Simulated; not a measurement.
**K3Sb, a database entry at a rescaled volume**

```yaml
crystal:
  lattice:
    - [2.99378, 5.18538, 0.00000]
    - [-2.99378, 5.18538, 0.00000]
    - [0.00000, 0.00000, 10.62655]
  atoms:
    - { symbol: Sb, position: [0.33330, 0.33340, 0.25000] }
    - { symbol: Sb, position: [0.66660, 0.66670, 0.75000] }
    - { symbol: K, position: [0.00000, 0.00000, 0.25000] }
    - { symbol: K, position: [0.00000, 0.00000, 0.75000] }
    - { symbol: K, position: [0.33330, 0.33340, 0.58300] }
    - { symbol: K, position: [0.66660, 0.66670, 0.08300] }
    - { symbol: K, position: [0.33330, 0.33340, 0.91700] }
    - { symbol: K, position: [0.66670, 0.66670, 0.41700] }
```

The numbers come from plane-wave PAW DFT: LDA, no spin polarisation, 420 eV, 5×5×3 Γ-centred k points, gaussian occupations (width 0.0306 eV). Nothing was relaxed.

Task: What does the stress say?

Result: The pressure is -0.7 GPa (compression positive), so with the atoms held at these fractions the cell would first shrink.

Task: Which orbitals make up the band edges?

Result: Within 0.7 eV of the edges, the states project mainly on Sb p (86 %) below the gap and on K s (54 %), Sb p (21 %) and Sb s (16 %) above it.

Task: Is it stable against the elements?

Result: -0.46 eV an atom against the elements' usual phases (free molecules for gases, crystals otherwise, with no correction for O₂ or N₂), so it is bound against them; other compounds may still compete. Relaxing would lower it.

Task: Are the atoms at rest?

Result: Nearly at rest: the largest force is 0.024 eV/Å.

Task: What is the band gap?

Result: The gap is 0.36 eV, indirect (the least direct gap found is 0.40 eV).

Origin: a database entry at a rescaled volume. Caveats: no spin-orbit coupling, which can shift this gap by tenths of an eV.

Timing: the run behind this (8 atoms in its input) took 54 s (wall time) on one thread (processor not recorded). The program was a development build.
